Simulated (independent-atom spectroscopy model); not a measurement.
## YbNi₃: calculated X-ray and electron spectroscopy data

Density 10.564 g/cm³ (from a DFT-relaxed cell); formula mass 349 g/mol; mass fractions Yb 49.6 %, Ni 50.4 %.

**Photon attenuation.** Calculated by the mixture rule from the Elam, Ravel and Sieber tables (narrow beam).

```tsv
hν (keV)	μ/ρ (cm²/g)	half-value layer (mm)	photo (%)	coherent (%)	incoherent (%)
3.35	889.0	0.000738	99.3	0.7	0.0
6.58	159.9	0.00410	97.4	2.5	0.0
17.48	63.14	0.0104	97.5	2.3	0.1
30	14.80	0.0443	94.4	4.8	0.7
80	3.794	0.173	92.8	4.0	3.2
140.5	0.9272	0.708	81.8	6.1	12.1
200	0.4199	1.56	68.3	7.1	24.6
238	0.2982	2.20	59.7	7.3	33.0
511	0.1048	6.26	23.4	4.8	71.8
```

**Electron-excited X-ray lines.** Calculated thin-foil intensities (RBEB ionisation, xraylib yields and rates) for an ideal detector. Only a fixed set of main lines is modelled (Kα, Kβ; from Sc Lℓ, Lη, Lα, Lβ1-4,6,15, Lγ1-3; from Gd Mα and Mβ, which are rough), and Siegbahn partners within 80 eV are merged at their weighted mean. Lines under 0.5 % are left out.

Conditions: 100 keV beam, spectrum up to 10 keV.

| energy (keV) | assignment | relative intensity |
| --- | --- | --- |
| 0.743 | Ni Lℓ | 7.4 |
| 0.760 | Ni Lη | 1.9 |
| 0.851 | Ni Lα1,2 | 100.0 |
| 0.868 | Ni Lβ1 | 27.5 |
| 0.940 | Ni Lβ3,4 | 5.3 |
| 1.522 | Yb Mα1,2 | 59.6 |
| 1.570 | Yb Mβ | 15.4 |
| 6.545 | Yb Lℓ | 1.4 |
| 7.411 | Yb Lα1,2 | 31.5 |
| 7.472 | Ni Kα1,2 | 93.6 |
| 8.265 | Ni Kβ1,3 | 12.7 |
| 8.313 | Yb Lβ4 | 2.5 |
| 8.402 | Yb Lβ1 | 13.0 |
| 8.537 | Yb Lβ3 | 3.3 |
| 8.757 | Yb Lβ2,15 | 5.4 |
| 9.780 | Yb Lγ1 | 2.3 |

**Photoelectron survey.** Simulated survey. Each area is atoms × Dirac-Hartree-Slater cross section × dipole angular factor (unpolarised light) × TPP-2M mean free path, with flat transmission and tabulated elemental binding energies, so there are no chemical shifts. The TPP-2M gap parameter is set to 0, which shortens the paths if the solid is an insulator. Listed are full shells bound by more than 14 eV, with kinetic energy above 150 eV and area above 1 % of the strongest (a doublet is listed only if both partners pass the cuts on binding and kinetic energy, and then whole if its stronger partner passes 1 %); Auger lines and the 2s levels of N, O and F are left out, and shallow levels are bands in real solids.

Conditions: photon energy 1486.7 eV, 54.7° between source and analyser.

Peaks as binding energy (eV) (assignment, relative intensity): 24.1 (Yb 5p3/2, 2.6), 30.3 (Yb 5p1/2, 1.2), 52.0 (Yb 5s, 1.3), 66.2 (Ni 3p3/2, 18.4), 68.0 (Ni 3p1/2, 9.6), 110.8 (Ni 3s, 11.1), 182.4 (Yb 4d5/2, 32.2), 191.2 (Yb 4d3/2, 22.3), 339.7 (Yb 4p3/2, 16.9), 388.7 (Yb 4p1/2, 7.1), 480.5 (Yb 4s, 5.7), 852.7 (Ni 2p3/2, 100.0), 870.0 (Ni 2p1/2, 50.7), 1008.6 (Ni 2s, 30.5).

**X-ray optical constants.** With n = 1 − δ + iβ, δ and β are computed by summing Henke factors over the formula unit; they are rough near edges. The attenuation length counts photoabsorption alone, and no critical angle is given where β exceeds 0.3 δ.

```tsv
hν (eV)	δ	β	attenuation length (μm)	critical angle (°)
91.84	4.349e-02	6.030e-02	0.0178	–
247	1.416e-02	9.837e-03	0.0406	–
1120	1.099e-03	5.210e-04	0.169	–
1486.7	6.042e-04	2.015e-04	0.329	–
4440	9.451e-05	1.033e-05	2.15	0.788
4900	7.734e-05	7.281e-06	2.77	0.713
6930.3	3.763e-05	2.102e-06	6.77	0.497
9251.7	2.060e-05	2.950e-06	3.61	0.368
22162.9	3.961e-06	1.547e-07	28.8	0.161
```

The total electron density is 2.81 per Å³.
